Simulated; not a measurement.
BiF3-type PaH3

Computed with an electronic-structure code (plane waves, PAW, 420 eV cutoff): PBE, scalar-relativistic, collinear spin, Γ-centred 12×12×12 mesh, 0.05 eV Gaussian smearing. The datasets are the program's generated set soft_2.

```
Pa H
1.0
     0.00000    2.65156    2.65156
     2.65156    0.00000    2.65156
     2.65156    2.65156    0.00000
Pa H
1 3
Direct
  0.00000 0.00000 0.00000
  0.50000 0.50000 0.50000
  0.25000 0.25000 0.25000
  0.75000 0.75000 0.75000
```

The start was a prototype's sites filled with these elements, not a measured cell.

Magnetic state: ferromagnetic, site spin moments Pa 0.98; H 0.08 μB.

Cell and atoms are those of this level's equilibrium.

The cell has space group Fm-3m (read at 0.01 Å). In it the stress is -0.11, -0.11, -0.11, 0.00, 0.00, 0.00 GPa and the largest force component 0.000 eV/Å. Each change below starts from this cell, without further relaxation. Stress is in GPa, positive in compression, in the order xx, yy, zz, yz, xz, xy; energies are counted from the cell above and are free energies with the smearing's entropy, which match forces and stress in a metal.

Problem. One atom was moved along a Cartesian axis, and these forces appeared. Which atom, and about how far?
```
atom  Fx (eV/Å)     Fy      Fz
 Pa1      0.000  0.000  -0.950
  H2      0.000  0.000  -0.111
  H3      0.000  0.000   0.530
  H4      0.000  0.000   0.530
```

Solution. Atom 1 (Pa) is moved by 0.20 Å along z; the energy changes by 92.1 meV per cell.

Problem. One atom was moved along a Cartesian axis, and these forces appeared. Which atom, and about how far?
| atom | Fx (eV/Å) | Fy | Fz |
| --- | --- | --- | --- |
| Pa1 | 0.000 | -0.548 | 0.000 |
| H2 | 0.000 | -0.094 | 0.000 |
| H3 | 0.000 | 0.321 | 0.000 |
| H4 | 0.000 | 0.321 | 0.000 |

Solution. Atom 1 (Pa) is moved by 0.12 Å along y; the energy changes by 32.5 meV per cell.

Problem. What stress follows from an engineering strain of -1 % in yy, atoms carried along?

Solution. 1.17, 0.81, 1.17, 0.00, 0.00, 0.00 GPa; the energy changes by 0.8 meV per cell.
The stress across the strain changes more than along it (C12 over C11 with clamped atoms), which a stable cubic crystal can't show: the cell is unstable or the mesh too coarse.
The change of the stress over the strain gives a clamped-atom stiffness of about 92 GPa for this component, a secant value that lies under the elastic constant in tension and over it in compression, by several per cent for each per cent of strain.

Problem. A single strain component, atoms carried along, gave the stress 2.54, 1.84, 2.54, 0.00, 0.00, 0.00. Which component, and about how large?

Solution. An engineering strain of -2 % in yy; the energy changes by 3.9 meV per cell.

Problem. All atoms and the cell are disturbed at random:
```xyz
4
Lattice="-0.0139 2.6213 2.6890 2.6584 0.0166 2.6585 2.6595 2.5920 0.0154" Properties=species:S:1:pos:R:3 pbc="T T T"
Pa   -0.0387   -0.0052   -0.0631
H     2.6484    2.6089    2.7093
H     1.2817    1.2654    1.3158
H     4.0645    3.9757    4.0822
```
Give the energy change, the stress and the forces.

Solution. 62.7 meV per cell; stress 2.12, 0.80, 2.11, 1.63, 2.39, 1.71 GPa. Spin moments: Pa 0.88; H 0.07, 0.05 μB.
```
atom  Fx (eV/Å)      Fy      Fz
 Pa1      0.426   0.206   0.465
  H2      0.075   0.035   0.066
  H3     -0.012   0.157  -0.051
  H4     -0.489  -0.398  -0.480
```

Problem. All atoms and the cell are disturbed at random:
```xyz
4
Lattice="0.0159 2.6486 2.6423 2.6355 0.0229 2.6353 2.6443 2.6503 0.0142" Properties=species:S:1:pos:R:3 pbc="T T T"
Pa   -0.0838   -0.1988    0.1033
H     2.6219    2.8670    2.4504
H     1.3545    1.3533    1.2749
H     4.0509    3.9611    4.1092
```
Give the energy change, the stress and the forces.

Solution. 314.3 meV per cell; stress 5.00, 9.48, 7.14, -2.91, -2.44, 6.03 GPa. Spin moments: Pa 0.78 μB.
```
atom  Fx (eV/Å)      Fy      Fz
 Pa1      1.299   1.578  -0.373
  H2      0.227  -0.341   0.229
  H3     -0.826  -0.846   0.767
  H4     -0.700  -0.390  -0.623
```

These numbers lack spin–orbit coupling. The run wasn't fully tested for a lower electronic state. Site moments are of spin, integrated over atomic spheres.

Time and hardware: 7 timed runs behind this (inputs of 4 atoms) needed 11 s to 5.8 min of wall time each (median 18 s), on 2 threads of Intel Xeon Platinum 8488C (Sapphire Rapids). Launch command: `dft run input.yaml --threads 2 --pin off --max-ram 3072MiB --backend cpu --events-out ev --progress --plain --runs-dir out`. The hosts were shared, so the times are rough. The program was a development build.
